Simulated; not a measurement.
**Polymorphs of KSiH**

These are results of an electronic-structure code, DFT PBE, scalar-relativistic, plane waves, PAW, not measurements. All cells share a 420 eV cutoff and Γ-centred k meshes spaced at most about 0.3 Å⁻¹ (about 0.25 or finer for metals, 2π included). No spin polarisation.

The zero of energy is the elements' standard structures at the same level (H₂ as a molecule); no fitted shifts are applied.

All energies are static (0 K, no zero-point motion). The comparison covers the computed candidates alone. With hydrogen, zero-point motion can shift formation energies by some tens of meV/atom.

Invented guesses were relaxed alike, and ends that match in structure were merged. ΔE counts from the first row. Coordination counts H or Si atoms around K (for each partner element, those within 1.25 times its shortest distance or 1.15 times the sum of covalent radii, where it is the nearest in units of that sum or under 1.3; a plus sign parts groups by distance over the sum of covalent radii). The ends were matched against large subsets of the Crystallography Open Database and the Materials Project, so a missing match doesn't prove that a structure is unreported.

```json
{"#": "1", "reached from": "ZrGeSe type (P4/nmm)", "type and space group": "P4/nmm (No. 129)", "atoms": "6", "Å³/atom": "21.5", "coordination": "K 5+4", "ΔE (meV/atom)": "0", "gap on mesh (eV)": "0.00", "in databases": "no match"}
{"#": "2", "reached from": "random cell", "type and space group": "P4/mmm (No. 123)", "atoms": "3", "Å³/atom": "17.4", "coordination": "K 10", "ΔE (meV/atom)": "142", "gap on mesh (eV)": "0.00", "in databases": "no match"}
{"#": "3", "reached from": "EuAlSi type (P-6m2)", "type and space group": "P-6m2 (No. 187)", "atoms": "3", "Å³/atom": "19.5", "coordination": "K 6", "ΔE (meV/atom)": "180", "gap on mesh (eV)": "0.00", "in databases": "no match"}
```

The lowest: Space group P4/nmm (No. 129), tetragonal, a = 3.576 Å, c = 10.085 Å. Around K lie 4 H at 2.50 Å, 1 Si at 3.39 Å, 4 K at 3.58 Å and 4 Si at 4.07 Å; Si is surrounded by 4 Si at 2.54 Å and 1 K at 3.39 Å; H has 4 K at 2.50 Å and 4 H at 2.53 Å. Its energy over the elements is +0.40 eV/atom. It can't be a ground state, since the elements alone are lower. An observed structure of this formula, if there is one, may be missing.

Space group P4/nmm:1 (No. 129). a = 3.576 Å, b = 3.576 Å, c = 10.085 Å, α = 90.00°, β = 90.00°, γ = 90.00°
```tsv
atom	site	symmetry	x	y	z
K	2c	4mm	0.0000	0.5000	0.8264
Si	2c	4mm	0.5000	0.0000	0.5102
H	2a	-4m2	0.0000	0.0000	0.0000
```

The second: Space group P4/mmm (No. 123), tetragonal, a = 3.088 Å, c = 5.468 Å. K has 2 H at 2.73 Å, 4 K at 3.09 Å and 8 Si at 3.50 Å; Si is surrounded by 4 H at 2.18 Å, 4 Si at 3.09 Å and 8 K at 3.50 Å; around H lie 4 Si at 2.18 Å and 2 K at 2.73 Å. Counting H or Si atoms around K, the first has K 5+4 and the second has K 10. The first holds Si–Si nets (shortest 2.54 Å); in the second the shortest Si–Si distance is 3.09 Å. Cells relaxed within their symmetry can be saddle points. Some structure types and database cells were kept out of the candidates from the start, so a known form may be missing.
